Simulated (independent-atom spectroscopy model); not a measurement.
**X-ray reflectivity of BaTiO₃ / Cr / ZnO / GaN**

Simulated: specular X-ray reflectivity by Parratt recursion with Névot-Croce roughness and Henke factors; no beam divergence or background; θ is the grazing angle of incidence, not 2θ. Photon energy 8047.8 eV; layers from the top.

```csv
layer,density (g/cm³),thickness (nm),roughness of its top (nm)
BaTiO₃,5.76,2.86,0.24
Cr,7.18,2.16,0.72
ZnO,5.48,13.7,0.52
GaN,6.15,substrate,0.1
```

(θ (°), log₁₀ R): (0.100, -0.03), (0.150, -0.04), (0.200, -0.06), (0.250, -0.09), (0.300, -0.14), (0.350, -0.85), (0.400, -0.93), (0.450, -1.30), (0.500, -1.54), (0.550, -1.66), (0.600, -1.87), (0.650, -2.19), (0.700, -2.48), (0.750, -2.64), (0.800, -2.85), (0.850, -3.27), (0.900, -3.71), (0.950, -3.58), (1.000, -3.50), (1.050, -3.59), (1.100, -3.57), (1.150, -3.41), (1.200, -3.33), (1.250, -3.38), (1.300, -3.49), (1.350, -3.55), (1.400, -3.54), (1.450, -3.57), (1.500, -3.71), (1.550, -3.91), (1.600, -4.03), (1.650, -4.05), (1.700, -4.14), (1.750, -4.35), (1.800, -4.56), (1.850, -4.52), (1.900, -4.45), (1.950, -4.52), (2.000, -4.67), (2.050, -4.68), (2.100, -4.57), (2.150, -4.56), (2.200, -4.67), (2.250, -4.83), (2.300, -4.84), (2.350, -4.79), (2.400, -4.84), (2.450, -5.02), (2.500, -5.20), (2.550, -5.16)

The reflectivity stays below one half from 0.35° on. Away from its ends the grid shows 6 minima deeper than 0.02 in log₁₀ R, and log₁₀ R is -5.2 at 2.55°.
